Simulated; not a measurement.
Relaxed candidate structures of C:

**A**
```xyz
4
Lattice="2.4554 0.0000 0.0000 -1.2277 2.1264 0.0000 0.0000 0.0000 6.6710" Properties=species:S:1:pos:R:3 pbc="T T T"
C      0.0000     0.0000     1.6678
C      0.0000     0.0000     5.0033
C      0.0000     1.4176     1.6678
C      1.2277     0.7088     5.0033
```

**B**
```
C
1.0
    2.45538     0.00000     0.00000
   -1.22769     2.12642     0.00000
    0.00000     0.00000    24.12528
C
4
Cartesian
  0.00000   0.00000  13.74576
  0.00000   0.00000  10.37952
  0.00000   1.41761  10.37911
  1.22769   0.70881  13.74617
```

**C**
```
C
1.0
    2.45535     0.00000     0.00000
   -1.22768     2.12640     0.00000
    0.00000     0.00000    19.99657
C
2
Direct
  0.66667   0.33333   0.00000
  0.33333   0.66667   0.00000
```

Problem. Order them by energy per atom (lowest first) at the level r2SCAN+rVV10 (plane waves to 500 eV, PAW, scalar-relativistic).

Solution. A (reference), B (+0.03 eV/atom), C (+0.06 eV/atom)

Rhombohedral graphite (R-3m, hR2), not among these, comes out within 0.01 eV/atom of A; the two were run on different k-meshes, so their order isn't settled here. Each run could gain symmetry but not lose that of its start, so entries can be saddle points.  Energies are at zero temperature and pressure, without zero-point motion. No spin polarisation in the result.
